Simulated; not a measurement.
Unnamed-code input:

Unnamed-code input:
```yaml
crystal:
  lattice:
    - [0.0, 2.8791217582, 2.8791217582]
    - [2.8791217582, 0.0, 2.8791217582]
    - [2.8791217582, 2.8791217582, 0.0]
  atoms:
    - { symbol: Y, position: [0.5, 0.5, 0.5] }
    - { symbol: Se, position: [0.0, 0.0, 0.0] }
kpoints:
  mp_grid: { grid: [12, 12, 12] }
  band_path:
    path:
      - [[0.0, 0.0, 0.0], [0.5, 0.0, 0.5], [0.625, 0.25, 0.625]]  # Γ-X-U
      - [[0.375, 0.375, 0.75], [0.0, 0.0, 0.0], [0.5, 0.5, 0.5], [0.5, 0.25, 0.75], [0.5, 0.0, 0.5]]  # K-Γ-L-W-X
    npoints: 18
hamiltonian:
  xc: r2scan
  pseudopotentials: { paw: { folder: ./paw }, kind: paw }
scf:
  n_extra_bands: 8
  convergence: { dr2_threshold: 0.0000000001 }
  occupations: { method: gaussian, width: 0.05 }
checkpoint: { write: metal.run }
output:
  forces: true
  stress: true
  eigenvalues: true
  cutoff_correction: 700 eV
  dos:
    e_range: [-15.0, 12.0]
    de: 0.05
    nscf_kmesh: { grid: [19, 19, 19] }
    projected: { site_lists: { cell: [Se, Y] } }
```

Output (shortened):

```
Pseudopotentials: kind: paw
Pseudopotential: Y, paw, valence charge 11
Pseudopotential: Se, paw, valence charge 16
Functional definition: r2SCAN
Crystal: 2 atoms, lattice volume = 47.732 Å³
Basis set: ecut = 500 eV, 1243 PW (Γ), exchange–correlation on 120×120×120 points (64 copies of the dense FFT grid, shifted against one another)
Bands: 22, of which v1, the nominal top of the filled ones, is band 14 counted from 1 (13 counted from 0)
Symmetry: 48 space group operations
Space group: Fm-3m (ITA 225), of the structure as read, at distance tolerance 3.6e-5 Å
k-points: 72 of 1728
PAW frozen core: Y, regenerated for the run's functional
PAW frozen core: Se, regenerated for the run's functional
Initial density: superposition of atomic densities (chi_scale 0.1, normalization cell, long waves kept (reshape's long-wave potential 0.00 eV rms))
Initial wavefunctions: pseudopotential atomic-orbital guess
Eigensolver: davidson
Functional: x = r2scan, c = r2scan; τ floored in thin density (d = 2e-4 eV/Å³)
SCF iter   1: F=—  HF=-9342.288008 eV  |F-HF|=—  |Δ(HF+E_count)|=         —  Δρ=4.65e-2  dr2=1.43e0  dr2_τ=4.29e-2  ethr=3.10e-3  ⟨swp⟩=6.1  Hψ=7479  notcnv=0
all-band conjugate gradients solve this SCF's bands
preconditioner: auto → none
SCF iter   2: F=—  HF=-9341.953227 eV  |F-HF|=—  |Δ(HF+E_count)|=   3.35e-1  Δρ=1.85e-2  dr2=1.36e-1  dr2_τ=3.66e-2  ethr=3.10e-3  ⟨swp⟩=3.8  Hψ=3324  notcnv=0  defer=228
SCF iter   3: F=—  HF=-9341.924167 eV  |F-HF|=—  |Δ(HF+E_count)|=   2.91e-2  Δρ=9.93e-3  dr2=2.51e-2  dr2_τ=6.36e-4  ethr=5.03e-4  ⟨swp⟩=2.4  Hψ=3094  notcnv=0  defer=230
SCF iter   4: F=—  HF=-9341.925968 eV  |F-HF|=—  |Δ(HF+E_count)|=   1.80e-3  Δρ=9.73e-4  dr2=2.99e-4  dr2_τ=7.92e-5  ethr=9.31e-5  ⟨swp⟩=2.9  Hψ=2404  notcnv=0  defer=230
SCF iter   5: F=—  HF=-9341.925902 eV  |F-HF|=—  |Δ(HF+E_count)|=   6.63e-5  Δρ=3.35e-4  dr2=2.38e-5  dr2_τ=2.94e-6  ethr=1.11e-6  ⟨swp⟩=2.0  Hψ=2333  notcnv=0  defer=230
SCF iter   6: F=—  HF=-9341.925919 eV  |F-HF|=—  |Δ(HF+E_count)|=   1.78e-5  Δρ=5.39e-5  dr2=2.40e-6  dr2_τ=6.25e-8  ethr=8.81e-8  ⟨swp⟩=3.0  Hψ=2353  notcnv=0  defer=230
SCF iter   7: F=—  HF=-9341.925919 eV  |F-HF|=—  |Δ(HF+E_count)|=   5.16e-7  Δρ=2.10e-5  dr2=4.09e-7  dr2_τ=1.56e-8  ethr=8.89e-9  ⟨swp⟩=2.0  Hψ=2242  notcnv=0  defer=230
SCF iter   8: F=—  HF=-9341.925919 eV  |F-HF|=—  |Δ(HF+E_count)|=   1.20e-7  Δρ=1.64e-6  dr2=7.98e-10  dr2_τ=9.25e-11  ethr=1.52e-9  ⟨swp⟩=3.0  Hψ=2350  notcnv=0  defer=230
SCF iter   9: F=-9341.925919 eV  HF=-9341.925919 eV  |F-HF|=0.00e0  |Δ(HF+E_count)|=   1.11e-9  Δρ=1.28e-7  dr2=7.55e-12  dr2_τ=4.93e-13  ethr=1.00e-12  ⟨swp⟩=10.8  Hψ=7839  notcnv=0
SCF 1 converged in 9 iterations: F = -9341.925919 eV  dr2 = 7.55e-12
NSCF: frozen V_eff on 110 k-points
NSCF: frozen V_eff on 220 k-points
SCF converged after 9 iterations
Free energy (F): -9341.925919 eV
Harris-Foulkes:  -9341.925919 eV  (|F-HF|=0.00e0)
Internal energy: -9341.925571 eV  (E = F + TS)
E sigma→0 (E₀):  -9341.925745 eV
Entropy (-TS):   -0.000348 eV (-0.174 meV/atom)
Estimated correction to a cutoff of 700 eV: -0.001909 eV
Fermi energy:    12.721404 eV
--- Per-component energies (eV) ---
  E_band       = -462.197541
  E_kinetic    = 430.483628
  E_local      = -3123.550491  (includes V_loc(G=0)·N_el)
  E_nonlocal   = -328.309351
  E_hartree    = 1552.951090
  E_xc         = -257.299269
  E_vxc        = -330.451079  (∫ρ·V_xc dr)
  E_paw        = -4973.443435  (= ΣΔE_a)
  E_vpaw       = -233.511031  (= ΣTr[D̂ρ^β])
  E_aug_tail   = 0.000003  (compensation charges beyond the density's cutoff)
  E_vtau       = 17.238513  (kinetic-family band-sum trace: ∫τ·v_τ [+ j·A + Jᵃ·Aᵃ] dr)
  E_ewald      = -2640.839035
  E_core_change = -1.918713  (= ΣΔE_core)
  E_smearing   = -0.000348  (= −TS)
  E_closure    =  0.000000  (closes the sum)
  Σ components = -9341.925919   (vs F -9341.925919, Δ=0.00e0)
  [band-id]    e_kinetic+e_local+e_nonlocal+2·e_hartree+e_vxc+e_vpaw+e_augmentation_tail+e_vtau = -462.197627   (vs E_band -462.197541, Δ=-8.65e-5)
--- Forces (eV/Å), atoms counted from 1 ---
  atom   1  Y      0.00000000     0.00000000     0.00000000
  atom   2  Se     0.00000000     0.00000000     0.00000000
  max |Σ_I F_I| component: 0.0 eV/Å
--- Stress (GPa, compression-positive) ---
       -0.000127       0.000000       0.000000
        0.000000      -0.000127       0.000000
        0.000000       0.000000      -0.000127
  P = ⅓ Tr σ = -0.0001 GPa (-0.001 kbar)
  The stress holds the Pulay correction. Without it, at fixed plane waves, as pw.x and ABINIT print it: P = -0.0282 GPa
  The stress includes an estimate of the error left by incomplete SCF convergence (largest component 0.0000 GPa).
--- Band table (eV; the first three rows and the last of 72) ---
  k-point 0: bands = ["-37.4530", "-37.4530", "-37.4421", "-37.4421", "-37.4421", "-32.7574", "-12.0641", "-12.0641", "-12.0641", "-3.2959", "9.1942", "9.1942", "9.1942", "12.4985", "12.4985", "12.4985", "13.2995", "13.2995", "13.7531", "19.2396", "24.7262", "24.7262"]
  k-point 1: bands = ["-37.4530", "-37.4530", "-37.4421", "-37.4421", "-37.4421", "-32.7564", "-12.0836", "-12.0651", "-12.0651", "-3.2321", "8.7649", "8.9942", "8.9942", "12.5919", "12.6309", "12.6309", "13.6109", "13.6109", "14.1722", "19.5174", "23.9202", "24.3080"]
  k-point 2: bands = ["-37.4530", "-37.4530", "-37.4421", "-37.4421", "-37.4421", "-32.7535", "-12.1360", "-12.0679", "-12.0679", "-3.0541", "7.8659", "8.5524", "8.5524", "12.7350", "12.9717", "12.9717", "14.4288", "14.4288", "15.1860", "20.1407", "22.7683", "23.2051"]
  k-point 71: bands = ["-37.4537", "-37.4530", "-37.4420", "-37.4420", "-37.4417", "-32.7357", "-12.1987", "-12.1987", "-12.1591", "-2.4897", "7.1002", "7.1725", "7.1725", "13.5343", "13.5343", "15.1386", "15.6883", "15.9132", "20.0573", "20.2724", "20.5734", "20.5734"]
  band table: 22 of 22 bands, residual norms ≤ 1.0e-3 eV
```

Cost: about 50 core-seconds (a rough figure) on shared cores.

The first step of the workflow began from a Materials Project structure, measured or hypothetical; the Crystallography Open Database files this formula in space group No. 225, but the cells were not matched. Its standing as an ambient phase is unchecked. The r²SCAN relaxation kept the symmetry of its start; its stability against distortions is not shown here. No spin polarisation was allowed. With an odd number of electrons in the cell and no spin polarisation, the count alone makes it a metal. Spin–orbit coupling is left out wherever it is not named.

Potentials: the earlier of the program's two PAW sets. The files were generated under PBE; for other functionals the program regenerates the frozen cores, and for LDA and PBEsol the local potential too.

The unnamed code is a plane-wave DFT program.
